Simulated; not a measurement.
The slice is one period of a {110} plane through atoms; its size isn't given.

Method: r2SCAN (plane waves to 500 eV, PAW, scalar-relativistic). Inside the PAW spheres the values are not all-electron values, and peaks at nuclei hang on which shells count as valence.

```
|####%%##**==::........::==**##%%##|
|%%%%####++==::..    ..::==++####%%|
|######**==--....    ....--==**####|
|****++==--::..        ..::--==++**|
|======--::..            ..::--====|
|------::....            ....::----|
|====----::..            ..::----==|
|++++====--::..        ..::--====++|
|##****++==::....    ..::::==++****|
|%%%%##**==--::........::--==**##%%|
|@@@@%%**++--::........::--++**%%@@|
|@@@@%%##++==::........::==++##%%@@|
|@@@@%%**++--::........::--++**%%@@|
|%%%%##**==--::........::--==**##%%|
|##****++==::::..    ....::==++****|
|++++====--::..        ..::--====++|
|====----::..            ..::----==|
|------::....            ....::----|
|======--::..            ..::--====|
|****++==--::..        ..::--==++**|
|######**==--....    ....--==**####|
|%%%%####++==::..    ..::==++####%%|
|####%%##**==::........::==**##%%##|
|**##%%##**==--........--==**##%%##|
```
Scale: ten equal steps from -1.60 (start of ' ') to 0.88 (end of '@'), in the order ' .:-=+*#%@'. Values: log₁₀ of the valence density in e/Å³. The map has 17 points along u (two characters each, u = 0 at the left) and 24 along v (v = 0 in the bottom row). The scale is logarithmic, as a density can span decades between atoms and voids.

```
|xxxxxx999966110000000011669999xxxx|
|xxxx9999994400000000000044999999xx|
|9999999977220000000000002277999999|
|9999886633000000000000000033668899|
|4433221100000000000000000000112233|
|0000000000000000000000000000000000|
|3333222211110000000000001111222233|
|8888776655331100000000113355667788|
|9999998877552200000000225577889999|
|xxxx9999886622000000002266889999xx|
|xxxxxx998866330000000033668899xxxx|
|xxxxxx998866330000000033668899xxxx|
|xxxxxx998866330000000033668899xxxx|
|xxxx9999886622000000002266889999xx|
|9999998877552200000000225577889999|
|8888776655331100000000113355667788|
|3333222211110000000000001111222233|
|0000000000000000000000000000000000|
|4433221100000000000000000000112233|
|9999886633000000000000000033668899|
|9999999977220000000000002277999999|
|xxxx9999994400000000000044999999xx|
|xxxxxx999966110000000011669999xxxx|
|xxxxxx999966110000000011669999xxxx|
```
Scale: ten equal steps from 0.02 (start of '0') to 0.87 (end of '9'), in the order '0123456789'. Values: electron localisation function (ELF). The map has 17 points along u (two characters each, u = 0 at the left) and 24 along v (v = 0 in the bottom row). Points within 0.5 Å of a nucleus are blanked (x), as the pseudised field means little there.

Which relaxed crystal do these maps come from?
A. hypothetical YSi (rock salt)
B. MgO (rock salt)
C. SrO (rock salt)

C, SrO (rock salt). Atoms on the slice: O at (0.00, 0.50); Sr at (0.00, 0.00)

All were relaxed with their symmetry unable to fall. YSi is run without spin polarisation. YSi was placed on the rocksalt prototype; in this space group it isn't among the measured cells at hand, so it is a hypothetical phase, unless it forms under other conditions.
